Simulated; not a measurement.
LuC (antiNiAs structure)

The computed numbers are results of PBE, scalar-relativistic (no spin polarisation) in a plane-wave PAW code at 420 eV, 10×10×8 k-mesh, Gaussian smearing of 0.05 eV. The datasets are the program's generated set soft_2.

```
CELL_PARAMETERS angstrom
3.59360 0.00000 0.00000
-1.79680 3.11215 0.00000
0.00000 0.00000 5.28842
ATOMIC_POSITIONS crystal
Lu 0.33333 0.66667 0.25000
Lu 0.66667 0.33333 0.75000
C 0.00000 0.00000 0.00000
C 0.00000 0.00000 0.50000
```

The structure was built from a prototype; whether the compound forms in it isn't claimed.

The run above is the reference. The same cell was run again with other input settings; several of them aren't fit for production, so the rows show the settings' effect and aren't properties of the material.

```tsv
keys changed	outcome	ΔE (meV/atom)	P (GPa)	gap on the mesh (eV)	cell moment (μB)	largest force component (eV/Å)	SCF iterations	rough core-seconds	new warnings
none (reference)	converged	0.0	0.0	metal	–	0.000	–	–	–
scf.algorithm: "direct_min"; basis.xc_grid: 3; scf.occupations.method: "gaussian" → "cold"; scf.occupations.width: 0.05 → 0.01	converged	0.1	0.0	metal	–	0.000	8	40	–
scf.lower_state_search: "off"; scf.algorithm: "direct_min"; scf.n_extra_bands: 8	converged	0.0	0.0	metal	–	0.000	5	28	–
```

These changes also left energy (to 0.1 meV/atom), pressure, gap, moment and forces as in the reference: scf.occupations.method: "gaussian" → "fermi_dirac"; scf.occupations.width: 0.05 → 0.01; scf.convergence.dr2_threshold: 1e-08.

ΔE is the energy with the smearing extrapolated to zero. It is left out where the change alters the Hamiltonian or the spin treatment. The varied runs start from atomic densities (corrected by the program's trained start where that serves), with the default search for lower states unless a row changes it.

(1) What happens with these changes: scf.occupations.width: 0.05 → null; scf.occupations.method: "gaussian" → "tetrahedron_uncorrected"?

(2) What happens with these changes: scf.occupations.width: 0.05 → null; scf.occupations.method: "gaussian" → "tetrahedron_uncorrected"; kpoints.mp_grid.grid: [10, 10, 8] → [12, 12, 10]; hamiltonian.xc: "pbe" → "r2scan"?

Answers:

(1) outcome converged, ΔE (meV/atom) 15.9, P (GPa) 0.2, gap on the mesh (eV) metal, largest force component (eV/Å) 0.000, SCF iterations 8, rough core-seconds 10, new warnings band table not solved further.

(2) outcome converged, P (GPa) -1.1, gap on the mesh (eV) metal, largest force component (eV/Å) 0.000, SCF iterations 9, rough core-seconds 30, new warnings band table not solved further; cutoff below recommended.

3 further runs (cut off, refused for memory, with changed atoms or starts, or in doubt) are left out.

Of the reference: No spin–orbit coupling, a notable omission for heavy elements.

Hardware for the timed runs behind this: 2 threads of Arm Neoverse V1. The hosts were shared, and the program was a development build.
